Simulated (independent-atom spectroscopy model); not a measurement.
Ion backscattering of Sm₅Si₃

Material: Sm₅Si₃, density 6.502 g/cm³ (from a DFT-relaxed cell). Simulated ion backscattering from a thin film (Rutherford cross sections with L'Ecuyer screening, mean atomic weights, no energy loss or resonances); ideal resolution, and atoms about as light as the ion give no peak.

Conditions: 3 MeV ⁷Li ions, scattering angle 165°.

```
energy (keV)  assignment  relative intensity  kinematic factor  cross section (b/sr)
        1099          Si                 2.7            0.3665                 0.232
        2497          Sm               100.0            0.8323                  5.07
```

**Question.** How do the shares of the listed intensity compare with the atomic fractions?

**Answer.** Sm: 97.3 % of the intensity, 62.5 % of the atoms; Si: 2.7 % of the intensity, 37.5 % of the atoms. The Rutherford cross section grows roughly as Z².
